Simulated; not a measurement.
An input:

Input:
```yaml
crystal:
  lattice:
    - [2.9800001285, 0.0, 0.0]
    - [-1.4900000642, 2.5807558145, 0.0]
    - [0.0, 0.0, 5.62028]
  atoms:
    - { symbol: Cd, position: [0.3333333333, 0.6666666667, 0.75] }
    - { symbol: Cd, position: [0.6666666667, 0.3333333333, 0.25] }
kpoints:
  mp_grid: { grid: [13, 13, 6] }
basis: { xc_grid: 2 }
hamiltonian:
  xc: lda
  pseudopotentials: { kind: paw }
scf:
  occupations: { method: gaussian, width: 0.1 }
relax:
  f_tol: 0.02
  max_steps: 150
  cell: {}
output: { eigenvalues: true }
```

Task: How many symmetry operations and irreducible k-points will the run report?

Result: 24 operations, 84 of 1014 k-points.

Task: With a cutoff of 420 eV, how many plane waves at Γ?

Result: 835.

It took around 23 core-seconds (rough) on shared server cores.

Space group P6_3/mmc (hcp (Mg type)). The LDA relaxation kept the symmetry of its start.

Potentials: the later of the program's two PAW sets.

The program is a plane-wave DFT code.
